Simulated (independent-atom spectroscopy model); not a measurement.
CeHo₄S₇: electron backscattering and penetration

Material: CeHo₄S₇, density 6.094 g/cm³ (from a DFT-relaxed cell). Monte Carlo simulation with 6000 electron tracks, free-atom Dirac elastic cross sections and the Joy-Luo stopping power; no straggling, secondaries or channelling.

Beam tilt 70° from the normal.

```csv
beam (keV),backscatter coefficient,mean exit energy / beam energy,depth holding 99 % of tracks (nm),median deposition depth (nm),radius holding 90 % of exits (nm)
3,0.60,0.78,73,15,46
25,0.64,0.85,2000,510,1100
50,0.66,0.85,6200,1600,3400
```

Run: 1.3 s of CPU time on 1 thread of Intel(R) Xeon(R) Processor @ 2.60GHz (shared host), peak memory 0.87 GiB.
